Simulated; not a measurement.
## Trial structures of RbAu

RbAu was placed in 7 structures, taken from a database of computed structures, borrowed from other compounds or built from prototypes, and relaxed with PBEsol and then r2SCAN+rVV10, symmetry kept. Energies are static, from a final single point; gaps are the least over its mesh and special points. Computed values for non-magnetic cells; some structures come from databases, others from prototypes and may be hypothetical.

```
                        start   ends in  volume (Å³/atom)  energy, r2SCAN+rVV10 (meV/atom)  gap, r2SCAN+rVV10 (eV)        shaken (PBEsol)
database cell Pm-3m (2 atoms)     Pm-3m             32.75                               20                    0.35  undecided on its mesh
           BeO type (No. 186)  P6_3/mmc             50.41                              219                    3.02      returns (8 atoms)
           HgF type (No. 139)    I4/mmm             38.33                              125                    0.96          falls 129 meV
           LiH type (No. 225)     Fm-3m             40.08                              111                    2.35      returns (8 atoms)
            BP type (No. 216)     F-43m             56.64                              313                    3.08      returns (8 atoms)
           CdTe type (No. 36)      Cmcm             50.39                              219                    3.01      returns (8 atoms)
           TlCl type (No. 63)      Cmcm             34.58                                0                    0.41      returns (8 atoms)
```
Energies count from the lowest cell; the last column tells what a randomly displaced small cell does when relaxed without symmetry, which tests only the distortions that fit it.

Of the symmetric cells the lowest is the one started from TlCl type (No. 63), which ends in Cmcm (No. 63), 20 meV an atom below the next (database cell Pm-3m (2 atoms)). With PBEsol some shaken cells land within 15 meV an atom of the lowest symmetric one. Other structures, not tried here, could lie lower.

The falls are PBEsol's, in meV an atom on the shaken cell's own mesh; a cell that falls isn't a minimum, and its place in the table may change once it distorts.

The cells in order of energy (the first three):
- TlCl type (No. 63): Cmcm, 34.58 Å³ an atom. Rb is surrounded by 7 Au at 3.45–3.55 Å; Au is surrounded by 2 Au at 2.87 Å and 7 Rb at 3.45–3.55 Å.
- database cell Pm-3m (2 atoms): Pm-3m, 32.75 Å³ an atom. Rb is surrounded by 8 Au at 3.49 Å; Au is surrounded by 8 Rb at 3.49 Å.
- LiH type (No. 225): Fm-3m, 40.08 Å³ an atom. Around Rb lie 6 Au at 3.42 Å; around Au lie 6 Rb at 3.42 Å.

The lowest symmetric cell:
```yaml
crystal:
  lattice:
    - [2.37014, -6.06372, 0.00000]
    - [2.37014, 6.06372, 0.00000]
    - [0.00000, 0.00000, 4.81221]
  atoms:
    - { symbol: Rb, position: [0.35755, 0.64245, 0.75000] }
    - { symbol: Rb, position: [0.64245, 0.35755, 0.25000] }
    - { symbol: Au, position: [0.93525, 0.06475, 0.25000] }
    - { symbol: Au, position: [0.06475, 0.93525, 0.75000] }
```

No spin-orbit coupling is included; it can move band edges with weight on the heavy atoms by tenths of an eV.

Wall-clock times: r2SCAN+rVV10 single point (7 runs, 2 to 4 atoms), 2.3 to 52 s each; r2SCAN+rVV10 relaxation (7 runs, 2 to 4 atoms), 7.9 s to 3.8 min each; PBEsol relaxation (14 runs, 2 to 8 atoms), 1.4 s to 6.8 min each. They ran on 2 threads of various AMD EPYC and Arm Neoverse processors. Launch command: `dft run input.yaml --threads 2 --pin off --max-ram 2211MiB --backend cpu --events-out ev --progress --plain --runs-dir out`. This isn't a like-for-like benchmark. The hosts were shared, so the times are rough. The program was a development build.
